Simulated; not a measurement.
Ta2C (P4/nmm), relaxed with PBE (plane waves, PAW): a = b = 3.524 Å, c = 6.520 Å, α = β = γ = 90.00°.

| Item | Result |
|---|---|
| ΔH_f (eV/atom) | 0.38 |

Question: The same phase is relaxed and computed with PBEsol in the same code. What are the cell and these values now?

Answer: a = b = 3.485 Å, c = 6.467 Å, α = β = γ = 90.00°.

* **ΔH_f (eV/atom)**: 0.31

Constructed cells (a structure type filled with these elements, in neither database checked): Ta2C, P4/nmm (Ta on 2a, Ta on 2c, C on 2c). All cells were relaxed under the symmetry of their starts (and spin orders); stability against distortions was not tested throughout. Named crystals with no word on spin ran without spin polarisation. Spin–orbit coupling is left out wherever it is not named.

Potentials: the earlier of the program's two PAW sets. The files were generated under PBE; for other functionals the program regenerates the frozen cores, and for LDA and PBEsol the local potential too.

The program is a plane-wave DFT code.

Formation energies count from the lowest solids of the elements computed at the same level, not from gases.
